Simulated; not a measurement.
A plane-wave DFT run (scalar-relativistic PAW potentials unless the input names others): input and command.

```yaml
crystal:
  lattice:
    - [3.9412253872, 3.9412253872, 0.0]
    - [-3.9412253872, 3.9412253872, 0.0]
    - [0.0, 0.0, 8.4546354458]
  atoms:
    - { symbol: Na, position: [0.5, 0.0, 0.25] }
    - { symbol: Na, position: [0.0, 0.5, 0.75] }
    - { symbol: Na, position: [0.5, 0.0, 0.75] }
    - { symbol: Rb, position: [0.0, 0.5, 0.25] }
    - { symbol: Na, position: [1.0, 0.0, 0.5567491658] }
    - { symbol: Na, position: [0.5, 0.5, -0.0567491658] }
    - { symbol: Bi, position: [0.0, 0.0, -0.0289764299] }
    - { symbol: Bi, position: [0.5, 0.5, 0.5289764299] }
basis:
  ecutwfc: 420
  ecutrho_ratio: 1
kpoints:
  mp_grid: { grid: [6, 6, 4] }
hamiltonian:
  xc: pbe
scf:
  occupations: { method: gaussian, width: 0.1 }
  max_iter: 75
output:
  forces: true
  eigenvalues: true
  stress: true
```

```bash
dft run input.yaml --threads 1 --pin off --max-ram 2560MiB --backend cpu --events-out ev --progress --plain --runs-dir out
```

Abridged log:
```
Basis set: ecut = 420 eV, 5161 PW (Γ), exchange–correlation on 60×60×96 points (8 copies of the dense FFT grid, shifted against one another)
Bands: 51, of which v1, the nominal top of the filled ones, is band 42 counted from 1 (41 counted from 0)
Symmetry: 8 space group operations
k-points: 30 of 144 (time reversal used)
SCF iter   1: F=—  HF=-35495.506877 eV  |F-HF|=—  |Δ(HF+E_count)|=         —  Δρ=2.11e-3  dr2=3.69e-2  ethr=1.77e-3  ⟨swp⟩=9.9  Hψ=6509  notcnv=0  defer=1
SCF iter   2: F=—  HF=-35495.504640 eV  |F-HF|=—  |Δ(HF+E_count)|=   2.24e-3  Δρ=1.08e-3  dr2=7.20e-3  ethr=4.39e-5  ⟨swp⟩=2.0  Hψ=1982  notcnv=0  defer=2
SCF iter   3: F=—  HF=-35495.504650 eV  |F-HF|=—  |Δ(HF+E_count)|=   9.64e-6  Δρ=3.49e-4  dr2=8.36e-4  ethr=8.58e-6  ⟨swp⟩=2.0  Hψ=1752  notcnv=0  defer=1
automatic band count: iteration 3 solves 50 bands in place of 51: the levels show a gap, and the empty bands left out lie too high to hold charge; the band table lists the bands solved (type scf.n_extra_bands for more)
SCF iter   4: F=—  HF=-35495.504640 eV  |F-HF|=—  |Δ(HF+E_count)|=   9.25e-6  Δρ=1.00e-4  dr2=5.95e-5  ethr=9.95e-7  ⟨swp⟩=3.0  Hψ=2658  notcnv=0  defer=1
SCF iter   5: F=—  HF=-35495.499966 eV  |F-HF|=—  |Δ(HF+E_count)|=   4.67e-3  Δρ=5.27e-5  dr2=1.53e-5  ethr=7.08e-8  ⟨swp⟩=2.0  Hψ=2692  notcnv=0  defer=1
SCF iter   6: F=—  HF=-35495.499972 eV  |F-HF|=—  |Δ(HF+E_count)|=   5.92e-6  Δρ=1.94e-5  dr2=1.01e-6  ethr=1.82e-8  ⟨swp⟩=2.0  Hψ=2632  notcnv=0  defer=1
SCF iter   7: F=-35495.499974 eV  HF=-35495.499974 eV  |F-HF|=1.70e-8  |Δ(HF+E_count)|=   1.61e-6  Δρ=4.30e-6  dr2=7.14e-8  ethr=1.19e-10  ⟨swp⟩=9.7  Hψ=8274  notcnv=0
SCF 1 converged in 7 iterations: F = -35495.499974 eV  dr2 = 7.14e-8
SCF converged after 7 iterations
Free energy (F): -35495.499974 eV
Harris-Foulkes:  -35495.499974 eV  (|F-HF|=1.70e-8)
Internal energy: -35495.497669 eV  (E = F + TS)
E sigma→0 (E₀):  -35495.498822 eV
Entropy (-TS):   -0.002304 eV (-0.288 meV/atom)
Fermi energy:    4.577450 eV
--- Forces (eV/Å), atoms counted from 1 ---
  atom   1  Na     0.00000000     0.00000000     0.00000000
  atom   2  Na     0.00000000     0.00000000     0.00000000
  atom   3  Na     0.00000000     0.00000000     0.00000000
  atom   4  Rb     0.00000000     0.00000000     0.00000000
  atom   5  Na     0.00000000     0.00000000     0.02142948
  atom   6  Na     0.00000000     0.00000000    -0.02142948
  atom   7  Bi     0.00000000     0.00000000     0.09139832
  atom   8  Bi     0.00000000     0.00000000    -0.09139832
--- Stress (GPa, compression-positive) ---
        1.074659       0.000000       0.000000
        0.000000       1.074659       0.000000
        0.000000       0.000000       1.015505
  P = ⅓ Tr σ = 1.0549 GPa (10.549 kbar)
```

Q: What should be changed?

A: The fault is a density cutoff too low for products of the waves, which reach up to 4 times the waves' cutoff (basis.ecutrho_ratio: not typed → 1, the first being the value of the sound run). Setting it back cures it. The log, from which this was withheld above, says: «Warning: basis.ecutrho_ratio = 1 (ecutrho = 420 eV) is below the records' recommended 1680 eV» «settings of this run that can trade accuracy for cost: basis.ecutrho_ratio < 4. Do not mix this run's numbers with those of runs without the same settings; the input reference describes each key» The run converged all the same, with an energy at zero smearing 54.87 meV/atom below the reference's, pressure 1.05 GPa, largest force 0.091 eV/Å, no gap on the mesh, so convergence alone doesn't show that an input is right. A reference run on usual settings, whose relaxation ended at this geometry, converged, and the end of its own relaxation has pressure -0.01 GPa, largest force 0.005 eV/Å, no gap on the mesh.

It took 13 s on 1 thread of Intel(R) Xeon(R) 6975P-C (Granite Rapids), with other jobs on the host, peak memory 0.57 GiB.